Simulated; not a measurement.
The relaxed structure here is a generated cell of Zn: the first start was made by placing the elements on the sites of a structure type, and the end was not matched to a known phase here, so it may be hypothetical. Known forms of Zn include space group No. 194.

One stationary structure of Zn. The numbers are results of r2SCAN (plane waves to 500 eV, PAW, scalar-relativistic), not measurements.

```
CELL_PARAMETERS angstrom
     -1.67915     1.67915     1.29731
      1.67915    -1.67915     1.29731
      1.67915     1.67915    -1.29731
ATOMIC_POSITIONS crystal
  Zn 0.00000 0.00000 0.00000
```

### Question
Find the space group and the Wyckoff positions (tolerance 0.01 Å).

### Answer
Space group I4/mmm (No. 139); a = b = 3.3583 Å, c = 2.5946 Å, α = β = γ = 90.00°

| atom | site | symmetry | x | y | z |
|---|---|---|---|---|---|
| Zn | 2a | 4/mmm | 0.0000 | 0.0000 | 0.0000 |

This is the AFLOW prototype A_tI2_139_a (A_a).

### Question
Give the shortest distances between elements (the closest pairs, up to four, under 3.6 Å).

### Answer
Zn–Zn 2.59 Å.

```json
{
 "volume_per_atom": "14.63 Å³",
 "density": "7.42 g/cm³",
 "band_gap": "zero (metallic)",
 "Density of states at the Fermi level": "about 0.23 states/eV/atom (0.05 eV Fermi–Dirac broadening, 22×22×22 k-mesh)"
}
```

No spin polarisation in the result.

The run could not lose the symmetry of its start, so the end can be a saddle point.
